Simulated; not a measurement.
# Pressure against volume in LaNiBN

The cell was found by a structure search, and a cell as deposited in COD relaxes into it.

Theory: DFT PBE, scalar-relativistic, plane waves, PAW. The final run on the 8-atom cell used 420 eV, a Γ-centred 8×8×4 mesh, 0.10 eV smearing and no spin polarisation.

```xyz
8
Lattice="3.7577 0.0000 0.0000 0.0000 3.7577 0.0000 0.0000 0.0000 7.4216" Properties=species:S:1:pos:R:3 pbc="T T T"
La    0.0000    1.8789    2.3976
La    1.8789    0.0000    5.0240
Ni    0.0000    0.0000    0.0000
Ni    1.8789    1.8789    0.0000
B     0.0000    1.8789    6.3790
B     1.8789    0.0000    1.0426
N     0.0000    1.8789    4.9316
N     1.8789    0.0000    2.4900
```

The cell was set to several volumes, with shape and atoms relaxed at each where symmetry leaves them free. Pressure is positive in compression, and energies count from the lowest row. No row has a gap on its mesh.

| row | V (Å³/atom) | P (GPa) | ΔE (meV/atom) |
| --- | --- | --- | --- |
| 1 | 11.528 | 25.70 | 111.8 |
| 2 | 11.921 | ? | ? |
| 3 | 12.314 | 10.72 | 24.7 |
| 4 | 12.707 | 4.91 | 5.8 |
| 5 | 13.100 | 0.00 | 0.0 |
| 6 | 13.493 | -4.09 | 5.3 |
| 7 | 13.886 | -7.43 | 19.2 |
| 8 | 14.410 | -11.22 | 50.0 |

Question: Find B = −V·ΔP/ΔV from rows 4 and 6 and from rows 1 and 3, and from the two its slope B′ and its value B0 at zero pressure.

Answer: Rows 4 and 6 give −(12.707 + 13.493)/2 × (-4.09 − (4.91))/(13.493 − 12.707) = 150.0 GPa at a mean pressure of 0.41 GPa. Rows 1 and 3 give −(11.528 + 12.314)/2 × (10.72 − (25.70))/(12.314 − 11.528) = 227.2 GPa at a mean pressure of 18.21 GPa. So B′ = (227.2 − 150.0)/(18.21 − (0.41)) = 4.34 and B0 = 150.0 − 4.34 × (0.41) = 148.2 GPa. A third-order Birch–Murnaghan fit to all the energies gives B0 = 147.5 GPa and B′ = 4.9.

Question: Estimate the pressure and energy of row 2.

Answer: From row 5, V0 = 13.100 × (1 + (0.00)/148.2) = 13.100 Å³/atom. Murnaghan's form P = (B0/B′)·[(V0/V)^B′ − 1] gives (148.2/4.34) × [(13.100/11.921)^4.34 − 1] = 17.27 GPa; the computed pressure is 17.58 GPa, so the estimate is off by -0.31 GPa. The work of compression from row 3, with the mean of the two pressures, gives ΔE = 24.7 + (17.27 + 10.72)/2 × (12.314 − 11.921)/160.2 × 1000 = 59.0 meV/atom (1 eV/Å³ = 160.2 GPa); the computed value is 59.1 meV/atom.

Trial moments died out on the coarse mesh, so the last step has no spin; another magnetic start might hold. All volumes keep the k mesh of the relaxed cell. A later test with randomly moved atoms came back to the same energy, though modes that don't fit the test's cell weren't probed.

Wall times with 8 atoms in the input, where recorded: PBE fixed-volume relaxation (7 runs), 97 s to 2.7 min each; PBE cell relaxation (4 runs), 49 s to 4.3 min each. They ran on one thread of Arm Neoverse V1. Launch command: `dft run input.yaml --threads 1 --pin off --max-ram 2560MiB --backend cpu --events-out ev --progress --plain --runs-dir out`. This isn't a like-for-like benchmark. The hosts were shared, so the times are rough. The program was a development build.
